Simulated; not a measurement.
TiPbO₃ (tetragonal-perovskite type, space group P4mm)

```
CELL_PARAMETERS angstrom
      3.84262     0.00000     0.00000
      0.00000     3.84262     0.00000
      0.00000     0.00000     4.48585
ATOMIC_POSITIONS crystal
  Ti 0.50000 0.50000 0.47505
  Pb 0.00000 0.00000 0.02357
  O  0.50000 0.50000 0.86318
  O  0.50000 0.00000 0.37210
  O  0.00000 0.50000 0.37210
```

The slice is a (001) plane (indices of the conventional cell) through the point (0.000, 0.500, 0.372) (fractional), spanned by u = [100] and v = [010] in vectors of this cell: u (3.84 Å) and v (3.84 Å, at 90° to u). It covers one period; positions are fractions (u, v).

Computed with r2SCAN (plane waves to 500 eV, PAW, scalar-relativistic). k mesh 9×9×8. These are valence fields of a PAW run, semicore shells included where kept as valence: close to a nucleus they are smooth pseudo fields. Spin-orbit coupling is left out, though Pb is heavy. The PAW data are the program's earlier set. TiPbO3 is run without spin polarisation. TiPbO3 was relaxed with its symmetry unable to fall.

Q: Predict the map of the density of the lowest conduction band (whole band as if filled, smooth part) on the slice.

A: 
```
|.       .:=+=:.:=+=:.       |
|:..    .:=#%#=:=#%#=:.    ..|
|::.    .-+%@%+-+%@%+-.    .:|
|:..    .-+#%#=:=#%#+-.    ..|
|..     .:-++=:.:=++-:.     .|
|       ..:--:. .:--:..      |
|        .....   .....       |
|                            |
|                            |
|                            |
|                            |
|          ...   ...         |
|         ..:.   .:..        |
|         .:::. .:::.        |
|         ..:.   .:..        |
|          ...   ...         |
|                            |
|                            |
|                            |
|                            |
|        .....   .....       |
|       ..:--:. .:--:..      |
|..     .:-++=:.:=++-:.     .|
|:..    .-+#%#=:=#%#+-.    ..|
|::.    .-+%@%+-+%@%+-.    .:|
|:..    .:=#%#=:=#%#=:.    ..|
|.       .:=+=:.:=+=:.       |
|         .:-:. .:-:.        |
```
Scale: ten equal steps from 0.004 (start of ' ') to 0.280 (end of '@'), in the order ' .:-=+*#%@'. Values: density of the lowest conduction band (whole band as if filled, smooth part) in e/Å³. The map has 28 points along u (one character each, u = 0 at the left) and 28 along v (v = 0 in the bottom row).
